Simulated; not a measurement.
Rb2TlInCl6:
```
CELL_PARAMETERS angstrom
      0.00000     5.35046     5.35046
      5.35046     0.00000     5.35046
      5.35046     5.35046     0.00000
ATOMIC_POSITIONS crystal
  Rb 0.75000 0.75000 0.75000
  Rb 0.25000 0.25000 0.25000
  Tl 0.50000 0.50000 0.50000
  In 0.00000 0.00000 0.00000
  Cl 0.76797 0.23203 0.23203
  Cl 0.23203 0.76797 0.76797
  Cl 0.23203 0.76797 0.23203
  Cl 0.76797 0.23203 0.76797
  Cl 0.23203 0.23203 0.76797
  Cl 0.76797 0.76797 0.23203
```

This is the LDA-relaxed structure.

All from LDA (plane waves, PAW), unless another level is named. Estimate the electronic dielectric constant ε∞ (DFPT).

3.68.

Next, the Born charges (a third of the trace)?

Rb +1.31, Tl +1.92, In +3.88, Cl -1.40 e.

Space group Fm-3m. The first step of the workflow began from a Materials Project structure, measured or hypothetical; the Crystallography Open Database copy checked does not list it. Whether it is the stable phase at ambient conditions was not checked. The LDA relaxation kept the symmetry of its start. At this level the phase is dynamically unstable (imaginary phonons). Scalar-relativistic: spin–orbit coupling is off unless named, which matters more the heavier the elements.

Potentials: the later of the program's two PAW sets.
